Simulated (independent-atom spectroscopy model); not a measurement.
## Ba₂Mn₂O₅: X-ray fluorescence

Material: Ba₂Mn₂O₅, density 5.495 g/cm³ (from a DFT-relaxed cell). Calculated with the Sherman equation for a thick sample under monochromatic light: primary fluorescence only, ideal detector. Only a fixed set of main lines is modelled (Kα, Kβ; from Sc Lℓ, Lη, Lα, Lβ1-4,6,15, Lγ1-3; from Gd Mα and Mβ, which are rough), and Siegbahn partners within 80 eV are merged at their weighted mean. Lines under 1 keV or 0.3 % are left out.

Conditions: 59.54 keV photons, incidence 60°, take-off 40° from the surface.

```csv
energy (keV),assignment,relative intensity,depth (μm)
4.465,"Ba Lα1,2",0.48,4.8
4.827,Ba Lβ1,0.31,5.8
31.817,Ba Kα2,53.2,110
32.194,Ba Kα1,100.0,110
36.353,"Ba Kβ1,3",35.4,140
37.257,Ba Kβ2,7.8,140
```

The depth is the 1/e sampling depth of each line in this geometry.

No peak is listed for Mn, O: its lines are not excited, lie outside the range or fall under the cut.
